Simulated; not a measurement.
K2ZnTe2 in space group Ibam (No. 72; K on 8j, Zn on 4a, Te on 8j) at seven volumes, PBEsol (plane waves, PAW), shape and atoms relaxed at each. One row is withheld.

```json
[
 {"V (Å³/atom)": "31.497", "P (GPa)": "2.24", "gap on the k-mesh (eV)": "1.93"},
 {"V (Å³/atom)": "32.535", "P (GPa)": "1.34", "gap on the k-mesh (eV)": "1.96"},
 {"V (Å³/atom)": "33.573", "P (GPa)": "?", "gap on the k-mesh (eV)": "?"},
 {"V (Å³/atom)": "34.612", "P (GPa)": "0.00", "gap on the k-mesh (eV)": "2.03"},
 {"V (Å³/atom)": "35.650", "P (GPa)": "-0.51", "gap on the k-mesh (eV)": "2.05"},
 {"V (Å³/atom)": "36.689", "P (GPa)": "-0.92", "gap on the k-mesh (eV)": "1.97"},
 {"V (Å³/atom)": "37.727", "P (GPa)": "-1.26", "gap on the k-mesh (eV)": "1.89"}
]
```

**Question.** Fit the shown pressures and predict the withheld one.

**Answer.** P = (3/2)B₀(x^(7/2) − x^(5/2))[1 + (3/4)(B′ − 4)(x − 1)] with x = (V₀/V)^(2/3). Least squares on the six rows gives V₀ = 34.603 Å³/atom, B₀ = 18.4 GPa, B′ = 5.43. At V = 33.573, x = 1.0203 and P = 0.60 GPa. The run itself gave 0.61 GPa.

**Question.** Do the same for the gap.

**Answer.** A parabola in y = ln(V/V₀) gives E_g = 2.04 + (-0.2)y + (-16)y² eV; at y = -0.0302 that is 2.03 eV. The run gave 2.00 eV. The parabola is a poor form here: the gap rises almost evenly up to 35.650 Å³/atom and then falls more steeply, a kink such as appears when another band edge takes over. A straight line between the two neighbouring rows serves better.

The workflow started from a Materials Project entry (that database holds measured and hypothetical structures alike); the Crystallography Open Database copy checked does not list it. Its standing as an ambient phase is unchecked. The cell was relaxed with PBEsol under the symmetry of its start; its stability against distortions is not shown here. Scalar-relativistic: spin–orbit coupling is off unless named, which matters more the heavier the elements.

Potentials: the later of the program's two PAW sets.
